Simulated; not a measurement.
Unnamed-code input:

Unnamed-code input:
```yaml
crystal:
  lattice:
    - [0.0, 3.7228233739, -2.1507583563]
    - [0.0, 3.7228233739, 2.1507583563]
    - [4.1732277749, 0.0, 0.0]
  atoms:
    - { symbol: C, position: [0.9583253333, 0.0416746667, 0.0] }
    - { symbol: C, position: [0.6197776329, 0.0420952892, 0.0] }
    - { symbol: C, position: [0.290953303, 0.3760162567, 0.0] }
    - { symbol: C, position: [0.9579047108, 0.3802223671, 0.0] }
    - { symbol: C, position: [0.6239837433, 0.709046697, 0.0] }
    - { symbol: C, position: [0.2959132872, 0.7040867128, 0.0] }
    - { symbol: Cu, position: [0.9373529895, 0.0626470105, 0.5] }
kpoints:
  mp_grid: { grid: [11, 11, 10] }
hamiltonian:
  xc: r2scan
  pseudopotentials: { paw: { folder: ./paw }, kind: paw }
scf:
  occupations: { method: gaussian, width: 0.05 }
relax:
  f_tol: 0.002
  max_steps: 60
  cell: { stress_tol: 0.03 }
output: { eigenvalues: true }
```

Output (shortened):

```
Relaxation: its limit of steps is 60 (relax.max_steps)
Pseudopotentials: kind: paw
Pseudopotential: C, paw, valence charge 4
Pseudopotential: Cu, paw, valence charge 19
Functional definition: r2SCAN
Crystal: 7 atoms, lattice volume = 66.829 Å³
Basis set: ecut = 500 eV, 1677 PW (Γ), exchange–correlation on 128×128×128 points (64 copies of the dense FFT grid, shifted against one another)
Bands: 29, of which v1, the nominal top of the filled ones, is band 22 counted from 1 (21 counted from 0)
Symmetry: 4 space group operations
Space group: Amm2 (ITA 38), of the structure as read, at distance tolerance 4.1e-5 Å
k-points: 216 of 1210 (time reversal used)
PAW frozen core: C, regenerated for the run's functional
PAW frozen core: Cu, regenerated for the run's functional
Initial density: superposition of atomic densities (chi_scale 0.1, normalization cell, long waves kept (reshape's long-wave potential 0.03 eV rms))
Initial wavefunctions: pseudopotential atomic-orbital guess
Eigensolver: davidson
Functional: x = r2scan, c = r2scan; τ floored in thin density (d = 2e-4 eV/Å³)
all-band conjugate gradients solve this SCF's bands
SCF 1 converged in 10 iterations: F = -8138.405525 eV  dr2 = 1.28e-8
relax step   1: F+E_penalty+E_count = -8138.40552529 eV  Δ(F+E_penalty+E_count) = +0.000e0 eV  max|allowed force component| = 5.418e-2 eV/Å  Δτ_max = 0.0000 Å  P = +0.071 GPa  Ω = 66.829 Å³  (10 SCF iters, dr2 threshold 1.00e-7 eV, accepted)
density extrapolation: transplant  |δρ|_rms = 8.683e-2 e/Å³  SAD shift = 1.420e-2 e/Å³
Crystal: 7 atoms, lattice volume = 66.740 Å³
Basis set: ecut = 500 eV, 1653 PW (Γ), exchange–correlation on 128×128×128 points (64 copies of the dense FFT grid, shifted against one another)
Initial density: handed on by an earlier stage of this run
Initial wavefunctions: those handed on with the density
SCF 2 converged in 5 iterations: F = -8138.406522 eV  dr2 = 5.48e-7
relax step   2: F+E_penalty+E_count = -8138.40652172 eV  Δ(F+E_penalty+E_count) = -9.964e-4 eV  max|allowed force component| = 4.353e-2 eV/Å  Δτ_max = 0.0018 Å  P = -0.070 GPa  Ω = 66.740 Å³  energy of the carried Pulay correction = +3.213e-5 eV  (5 SCF …
density extrapolation: transplant  |δρ|_rms = 8.675e-2 e/Å³  SAD shift = 1.691e-1 e/Å³
Crystal: 7 atoms, lattice volume = 65.244 Å³
Basis set: ecut = 500 eV, 1641 PW (Γ), exchange–correlation on 128×128×128 points (64 copies of the dense FFT grid, shifted against one another)
SCF 3 converged in 7 iterations: F = -8138.410574 eV  dr2 = 4.08e-8
relax step   3: F+E_penalty+E_count = -8138.41057360 eV  Δ(F+E_penalty+E_count) = -4.052e-3 eV  max|allowed force component| = 1.533e-1 eV/Å  Δτ_max = 0.0218 Å  P = +0.946 GPa  Ω = 65.244 Å³  energy of the carried Pulay correction = +5.801e-4 eV  (7 SCF …
density extrapolation: transplant  |δρ|_rms = 8.713e-2 e/Å³  SAD shift = 1.933e-2 e/Å³
Crystal: 7 atoms, lattice volume = 65.906 Å³
Basis set: ecut = 500 eV, 1661 PW (Γ), exchange–correlation on 128×128×128 points (64 copies of the dense FFT grid, shifted against one another)
SCF 4 converged in 6 iterations: F = -8138.411744 eV  dr2 = 5.93e-8
relax step   4: F+E_penalty+E_count = -8138.41174377 eV  Δ(F+E_penalty+E_count) = -1.170e-3 eV  max|allowed force component| = 3.279e-2 eV/Å  Δτ_max = 0.0011 Å  P = -0.249 GPa  Ω = 65.906 Å³  energy of the carried Pulay correction = +3.363e-4 eV  (6 SCF …
density extrapolation: transplant  |δρ|_rms = 8.654e-2 e/Å³  SAD shift = 2.443e-1 e/Å³
Crystal: 7 atoms, lattice volume = 65.792 Å³
SCF 5 converged in 7 iterations: F = -8138.413066 eV  dr2 = 1.51e-7
relax step   5: F+E_penalty+E_count = -8138.41306611 eV  Δ(F+E_penalty+E_count) = -1.322e-3 eV  max|allowed force component| = 5.662e-2 eV/Å  Δτ_max = 0.0329 Å  P = -0.180 GPa  Ω = 65.792 Å³  energy of the carried Pulay correction = +3.780e-4 eV  (7 SCF …
density extrapolation: transplant  |δρ|_rms = 8.657e-2 e/Å³  SAD shift = 1.387e0 e/Å³
Crystal: 7 atoms, lattice volume = 65.094 Å³
Basis set: ecut = 500 eV, 1645 PW (Γ), exchange–correlation on 128×128×128 points (64 copies of the dense FFT grid, shifted against one another)
SCF 6 converged in 7 iterations: F = -8138.408909 eV  dr2 = 1.29e-7
relax step   6: F+E_penalty+E_count = -8138.40890930 eV  Δ(F+E_penalty+E_count) = +4.157e-3 eV  max|allowed force component| = 9.171e-2 eV/Å  Δτ_max = 0.1950 Å  P = -0.216 GPa  Ω = 65.094 Å³  energy of the carried Pulay correction = +6.358e-4 eV  (7 SCF …
density extrapolation: transplant  |δρ|_rms = 8.661e-2 e/Å³  SAD shift = 8.226e-1 e/Å³
Crystal: 7 atoms, lattice volume = 65.315 Å³
Basis set: ecut = 500 eV, 1649 PW (Γ), exchange–correlation on 128×128×128 points (64 copies of the dense FFT grid, shifted against one another)
the search or the solves at the SCF's close seem to have found levels that the self-consistency loop had missed (the run counts 1) …
SCF 7 converged in 10 iterations: F = -8138.414892 eV  dr2 = 2.04e-11
relax step   7: F+E_penalty+E_count = -8138.41489216 eV  Δ(F+E_penalty+E_count) = -1.826e-3 eV  max|allowed force component| = 2.079e-2 eV/Å  Δτ_max = 0.0833 Å  P = +0.036 GPa  Ω = 65.315 Å³  energy of the carried Pulay correction = +5.539e-4 eV  (10 SCF iters, accepted)
density extrapolation: transplant  |δρ|_rms = 8.670e-2 e/Å³  SAD shift = 4.255e-2 e/Å³
Crystal: 7 atoms, lattice volume = 65.439 Å³
SCF 8 converged in 6 iterations: F = -8138.414995 eV  dr2 = 4.54e-8
relax step   8: F+E_penalty+E_count = -8138.41499463 eV  Δ(F+E_penalty+E_count) = -1.025e-4 eV  max|allowed force component| = 3.380e-3 eV/Å  Δτ_max = 0.0057 Å  P = +0.027 GPa  Ω = 65.439 Å³  energy of the carried Pulay correction = +5.081e-4 eV  (6 SCF …
density extrapolation: transplant  |δρ|_rms = 8.670e-2 e/Å³  SAD shift = 6.712e-3 e/Å³
Crystal: 7 atoms, lattice volume = 65.436 Å³
SCF 9 converged in 5 iterations: F = -8138.414998 eV  dr2 = 4.01e-9
relax step   9: F+E_penalty+E_count = -8138.41499756 eV  Δ(F+E_penalty+E_count) = -2.929e-6 eV  max|allowed force component| = 8.670e-4 eV/Å  Δτ_max = 0.0009 Å  P = +0.001 GPa  Ω = 65.436 Å³  energy of the carried Pulay correction = +5.090e-4 eV  (5 SCF …
Crystal: 7 atoms, lattice volume = 65.436 Å³
Basis set: ecut = 500 eV, 1649 PW (Γ), exchange–correlation on 128×128×120 points (64 copies of the dense FFT grid, shifted against one another)
Initial wavefunctions: pseudopotential atomic-orbital guess (no wavefunctions were taken with the density)
SCF 10 converged in 7 iterations: F = -8138.414585 eV  dr2 = 6.30e-12
relax step  10: F+E_penalty+E_count = -8138.41458485 eV  Δ(F+E_penalty+E_count) = +4.127e-4 eV  max|allowed force component| = 7.634e-4 eV/Å  Δτ_max = 0.0000 Å  P = +0.000 GPa  Ω = 65.436 Å³  stress off target by 6.16e-3 GPa  SCF on the basis re-selected at …
SCF converged after 7 iterations
Free energy (F): -8138.414585 eV
Harris-Foulkes:  -8138.414585 eV  (|F-HF|=2.73e-12)
Internal energy: -8138.412919 eV  (E = F + TS)
E sigma→0 (E₀):  -8138.413752 eV
Entropy (-TS):   -0.001666 eV (-0.238 meV/atom)
Fermi energy:    9.858849 eV
--- Per-component energies (eV) ---
  E_band       = -551.752467
  E_kinetic    = 791.993787
  E_local      = -6856.045170  (includes V_loc(G=0)·N_el)
  E_nonlocal   = 1051.438554
  E_hartree    = 2878.841714
  E_xc         = -337.811748
  E_vxc        = -469.677121  (∫ρ·V_xc dr)
  E_paw        = -2452.437930  (= ΣΔE_a)
  E_vpaw       = -853.483621  (= ΣTr[D̂ρ^β])
  E_aug_tail   = 0.000420  (compensation charges beyond the density's cutoff)
  E_vtau       = 26.337369  (kinetic-family band-sum trace: ∫τ·v_τ [+ j·A + Jᵃ·Aᵃ] dr)
  E_ewald      = -3213.942796
  E_core_change = -0.449750  (= ΣΔE_core)
  E_smearing   = -0.001666  (= −TS)
  E_closure    = 0.000000  (closes the sum)
  Σ components = -8138.414585   (vs F -8138.414585, Δ=0.00e0)
--- Forces (eV/Å), atoms counted from 1 ---
  atom   1  C      0.00000000     0.00000000     0.00076575
  atom   2  C      0.00000000    -0.00052953    -0.00000254
  atom   3  C      0.00000000     0.00018199    -0.00018158
  atom   4  C      0.00000000     0.00052953    -0.00000254
  atom   5  C      0.00000000    -0.00018199    -0.00018158
  atom   6  C      0.00000000     0.00000000    -0.00061317
  atom   7  Cu     0.00000000     0.00000000     0.00023237
  max |Σ_I F_I| component: 1.67e-5 eV/Å
--- Stress (GPa, compression-positive) ---
       -0.006163       0.000000       0.000000
        0.000000       0.005322       0.000000
        0.000000       0.000000       0.001470
  P = ⅓ Tr σ = 0.0002 GPa (0.002 kbar)
  The stress holds the Pulay correction. Without it, at fixed plane waves, as pw.x and ABINIT print it: P = -0.0594 GPa
  The stress includes an estimate of the error left by incomplete SCF convergence (largest component -0.0001 GPa).
--- Band table (eV; the first three rows and the last of 216) ---
  k-point 0: bands = ["-107.1401", "-63.1768", "-62.9325", "-62.9224", "-12.2382", "-5.3453", "-4.9961", "-4.9466", "-4.8609", "-2.4665", "-2.3965", "0.3091", "5.2276", "5.2893", "5.4136", "5.6753", "6.3061", "6.5052", "6.5553", "7.5749", "8.8728", "8.8776", …
  k-point 1: bands = ["-107.1401", "-63.1768", "-62.9325", "-62.9224", "-12.2265", "-5.3276", "-4.9962", "-4.9442", "-4.8574", "-2.4666", "-2.3955", "0.1671", "5.2060", "5.2161", "5.5463", "5.6880", "6.1238", "6.4939", "6.5152", "7.7079", "8.8295", "8.9344", …
  k-point 2: bands = ["-107.1401", "-63.1768", "-62.9325", "-62.9224", "-12.1958", "-5.2802", "-4.9964", "-4.9377", "-4.8482", "-2.4664", "-2.3926", "-0.1778", "5.1310", "5.1491", "5.5108", "5.7797", "5.9793", "6.4704", "6.4732", "8.0224", "8.7032", "8.7754", …
  k-point 215: bands = ["-107.1401", "-63.1768", "-62.9325", "-62.9224", "-10.1651", "-9.9170", "-7.2980", "-4.7932", "-0.1817", "-0.0661", "0.7294", "1.8055", "1.9206", "2.0449", "2.2583", "4.2979", "6.3601", "6.5468", "6.5540", "6.6623", "7.0187", "9.5459", …
  band table: 29 of 29 bands, residual norms ≤ 1.0e-3 eV
--- Relaxed structure (9 steps of the walk, 8 accepted, 1 SCFs on fresh bases) ---
  F+E_penalty+E_count = -8138.41458485 eV   max|allowed force component| = 7.634e-4 eV/Å   (the final SCF, on the basis selected at the relaxed cell)
to start a new deck from the relaxed geometry:
  cell:  # Å, volume = 65.4364 Å³
    - [0.0, 3.730146935679324, -2.156996927369847]
    - [0.0, 3.730146935679324, 2.156996927369847]
    - [4.066433392750321, 0.0, 0.0]
  atoms:
    - { symbol: C, position: [0.9649212366045238, 0.03507876339547644, -1.7105694144590052e-48] }
    - { symbol: C, position: [0.6245871343314742, 0.036937493062240534, -1.5395124730131047e-48] }
    - { symbol: C, position: [0.29587086562382325, 0.37168696911026333, -6.200814127413894e-49] }
    - { symbol: C, position: [0.9630625069377599, 0.3754128656685261, 2.5658541216885078e-48] }
    - { symbol: C, position: [0.6283130308897368, 0.704129134376177, -3.143171299068422e-48] }
    - { symbol: C, position: [0.3012007805797994, 0.6987992194202008, -3.0790249460262094e-48] }
    - { symbol: Cu, position: [0.9062554450328837, 0.09374455496711653, 0.5] }
```

Cost: around 21 core-minutes (rough) on shared cores.

The start of the workflow was typed in or built on a structure type; neither database checked (COD, Materials Project) lists it. Its standing as an ambient phase is unchecked. Symmetry was held in the r²SCAN relaxation; its stability against distortions is not shown here. No spin polarisation was allowed. Its formation energy is positive at this level, so the cell may be metastable or incomplete.

Potentials: the earlier of the program's two PAW sets. The files were generated under PBE; for other functionals the program regenerates the frozen cores, and for LDA and PBEsol the local potential too.

The unnamed code is a plane-wave DFT program.
